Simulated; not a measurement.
SrVHO2:
```yaml
crystal:
  lattice:
    - [3.84582, 0.00000, 0.00000]
    - [0.00000, 3.84582, 0.00000]
    - [0.00000, 0.00000, 3.63164]
  atoms:
    - { symbol: Sr, position: [0.50000, 0.50000, 0.50000] }
    - { symbol: V, position: [0.00000, 0.00000, 0.00000] }
    - { symbol: O, position: [0.50000, 0.00000, 0.00000] }
    - { symbol: O, position: [0.00000, 0.50000, 0.00000] }
    - { symbol: H, position: [0.00000, 0.00000, 0.50000] }
```

Relaxed with PBEsol. Special points in fractions of this cell's reciprocal vectors: Γ (0.000, 0.000, 0.000); X (0.000, 0.500, 0.000); M (0.500, 0.500, 0.000); Z (0.000, 0.000, 0.500); R (0.000, 0.500, 0.500); A (0.500, 0.500, 0.500).

Q: List the band energies nearest the Fermi level at these points for plane-wave PAW PBEsol.

A: In eV from the Fermi level; about four levels below and three above (degenerate sets whole), none deeper than 8.9 eV; points with the same levels are listed once.

```csv
k,below,above
Γ,-3.53 -3.53 -0.89 -0.50 -0.50,1.61 2.29 3.03
X,-5.13 -5.11 -5.04 -0.33,1.05 1.28 1.55
M,-6.03 -5.75 -5.75 -3.11,1.28 1.28 1.47
Z,-2.36 -0.89 -0.89 -0.66,0.08 1.65 5.41
R,-4.80 -4.36 -2.91 -1.43,0.06 0.98 1.06
A,-5.46 -5.46 -5.17 -2.96,0.36 1.07 1.07
```

Space group P4/mmm. The start of the workflow was typed in or built on a structure type; neither database checked (COD, Materials Project) lists it. Whether it is the stable phase at ambient conditions was not checked. The cell was relaxed with PBEsol under the symmetry of its start; whether a distortion lowers the energy is not shown. The workflow began spin-polarised and lost its moments. No Hubbard U is applied. These are the bands of a non-magnetic metal. Real SrVO2H is an antiferromagnetic insulator, and this cell, with one V atom, cannot hold antiferromagnetic order. Spin–orbit coupling is left out wherever it is not named.

Potentials: the earlier of the program's two PAW sets. The files were generated under PBE; for other functionals the program regenerates the frozen cores, and for LDA and PBEsol the local potential too.
